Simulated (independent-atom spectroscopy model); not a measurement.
# K₃SnPCO₇: X-ray fluorescence

Material: K₃SnPCO₇, density 2.98 g/cm³ (from a DFT-relaxed cell). Calculated with the Sherman equation for a thick sample under monochromatic light: primary fluorescence only, ideal detector. Only a fixed set of main lines is modelled (Kα, Kβ; from Sc Lℓ, Lη, Lα, Lβ1-4,6,15, Lγ1-3; from Gd Mα and Mβ, which are rough), and Siegbahn partners within 80 eV are merged at their weighted mean. Lines under 1 keV or 0.3 % are left out.

Conditions: 20.216 keV photons, incidence 90°, take-off 30° from the surface.

```
energy (keV)  assignment  relative intensity  depth (μm)
       2.010     P Kα1,2                 2.1         1.8
       3.045       Sn Lℓ                 1.3         4.2
       3.272       Sn Lη                0.55         5.1
       3.313     K Kα1,2               100.0         5.3
       3.443    Sn Lα1,2                47.0         5.8
       3.590     K Kβ1,3                14.2         6.5
       3.663      Sn Lβ1                11.3         3.0
       3.734    Sn Lβ3,4                11.0         3.2
       3.905   Sn Lβ2,15                 3.4         3.6
       4.132      Sn Lγ1                 1.3         2.9
       4.376    Sn Lγ2,3                 1.9         2.9
```

The depth is the 1/e sampling depth of each line in this geometry.

No peak is listed for C, O: its lines are not excited, lie outside the range or fall under the cut.
